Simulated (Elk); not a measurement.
**Doping TiB2 through the nuclear charge of Ti**

In a virtual crystal each site holds one averaged atom with a fractional nuclear charge, a model of a random alloy or of doping without local disorder.

The cell is held:

```
cell (Å)
  3.0292 0.0000 0.0000
  -1.5146 2.6234 0.0000
  0.0000 0.0000 3.2284
atom  nuclear charge  fractional position
  1  22.00  0.0000 0.0000 0.0000
  2  5.00  0.3333 0.6667 0.5000
  3  5.00  0.6667 0.3333 0.5000
```

The cell is entry 2002799 of the Crystallography Open Database, unrelaxed.

Level of theory: DFT with LDA, scalar-relativistic, in Elk 11.2.3 (with local patches); a Γ-centred 12×12×10 k mesh, Fermi–Dirac smearing of 0.054 eV, R·Kmax = 7.5, lmax = 8, sphere radii Ti 2.09, B 1.56 bohr, no spin polarisation. all-electron APW+lo with Dirac cores.

Elk's basis wasn't converged run by run.

Atom 1 changes charge, and the electrons follow. A fractional atom takes the basis of the next heavier element. The B 1s level counts as depth below the Fermi level (valence top where gapped). N(EF) comes from the interpolated density of states, gaps from the mesh and a band path.

```tsv
charges	gap (eV)	N(EF), interpolated DOS (states/eV/atom)	sphere electrons − Z, atom 1	interstitial electrons	B 1s (eV)
21.70 (Sc–Ti)	0.00	0.17	-2.178	5.084	170.14
21.80 (Sc–Ti)	0.00	0.13	-2.179	5.093	170.25
21.85 (Sc–Ti)	0.00	0.11	-2.179	5.097	170.31
22.00 (Ti)	0.00	0.07	-2.175	5.105	?
host + -0.15 e on a uniform background	0.00	0.11	-2.225	5.036	170.23
```

(1) What belongs in the row "22.00 (Ti)", column "B 1s (eV)"?

(2) Test the rigid-band picture on the row 21.85 (Sc–Ti).

Results:

(1) 170.74.

(2) It removes 0.15 electrons a cell. With a mean N(EF) of 0.27 states/eV a cell, rigid bands would move the Fermi level by -0.55 eV. The B 1s level deepens by -0.43 eV. The two needn't agree, since the added charge also shifts the potential at the watched atom.

Run times: 5 timed runs behind this (inputs of 3 atoms) took 64 to 66 s of wall time each (median 64 s), on one thread of Arm Neoverse V1. Launch command: `OMP_NUM_THREADS=1 elk`. The machines were shared with other jobs.
